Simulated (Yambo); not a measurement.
Yambo run on LiPO2H2 (space group C2/m, No. 12). The wavefunctions come from this Quantum ESPRESSO step (PBEsol, PseudoDojo standard norm-conserving files, scalar-relativistic):

```
&CONTROL
  calculation = 'nscf'
  pseudo_dir = './pseudo'
  outdir = './out'
/
&SYSTEM
  ibrav = 0
  nat = 12
  ntyp = 4
  ecutwfc = 84.0
  ecutrho = 336.0
  occupations = 'fixed'
  force_symmorphic = .true.
  nbnd = 230
/
&ELECTRONS
  conv_thr = 1.2000000000000002e-08
  diago_full_acc = .true.
  diago_thr_init = 1e-08
/
ATOMIC_SPECIES
H 1.0080 H.upf
Li 6.9400 Li.upf
O 15.9990 O.upf
P 30.9738 P.upf
CELL_PARAMETERS angstrom
  4.746920000000  -2.755875000000   0.000000000000
  4.746920000000   2.755875000000   0.000000000000
 -2.118285000000   0.000000000000   6.239731000000
ATOMIC_POSITIONS crystal
H   0.643090000000   0.046690000000   0.415650000000
H   0.356910000000   0.953310000000   0.584350000000
H   0.953310000000   0.356910000000   0.584350000000
H   0.046690000000   0.643090000000   0.415650000000
Li   0.250300000000   0.749700000000   0.000000000000
Li   0.749700000000   0.250300000000   0.000000000000
O   0.916840000000   0.916840000000   0.144300000000
O   0.083160000000   0.083160000000   0.855700000000
O   0.643620000000   0.643620000000   0.157090000000
O   0.356380000000   0.356380000000   0.842910000000
P   0.810460000000   0.810460000000   0.274390000000
P   0.189540000000   0.189540000000   0.725610000000
K_POINTS automatic
2 2 2 0 0 0
```

Yambo input:

```
rim_cut
gw0
dyson
el_el_corr
HF_and_locXC
ppa
em1d
RandQpts= 1000000
RandGvec= 1 Ry
EXXRLvcs= 84 Ry
VXCRLvcs= 336 Ry
Chimod= "HARTREE"
% BndsRnXp
 3 | 229 |
%
NGsBlkXp= 7 Ry
% LongDrXp
 1.0 | 1.0 | 1.0 |
%
PPAPntXp= 27.2114 eV
% GbndRnge
 1 | 229 |
%
GTermKind= "BG"
DysSolver= "n"
ExtendOut
% QPkrange
 1 | 1 | 22 | 23 |
 2 | 2 | 22 | 23 |
%
```

k points by index: 1 = Γ, 2 = (0, 0, -0.5).

Table of the .qp output:

```
#    K-point    Band    Eo [eV]    E [eV]    E-Eo [eV]    Vxc [eV]    Vnlxc [eV]    Sc|Eo [eV]    Sc|E [eV]    dSc/dw|Eo [eV]    Re(Z)    Im(Z)
#
    1    22    0.000000    -2.022753    -2.022753    -16.82032    -21.94703    2.669872    3.103952    -5.839182    0.823324    -0.001180
    1    23    5.479822    6.612195    1.132373    -8.100966    -4.182952    -2.623251    -2.785642    -3.902039    0.874586    -0.819457E-3
    2    22    -0.118086    -2.143502    -2.025415    -16.88748    -22.09412    2.742237    3.181218    -5.897323    0.821878    -0.001249
    2    23    5.235756    6.417216    1.181460    -8.368358    -4.325992    -2.693123    -2.860906    -3.864102    0.875653    -0.871942E-3
```
(The two width columns are left out.) Convergence of these settings isn't established.

Geometry of the Materials Project entry, not relaxed at this level.

The distance between layers or molecules is the database entry's, not relaxed here. Functionals without dispersion can leave it too large, which widens gaps and weakens the response across layers: the numbers belong to this cell.
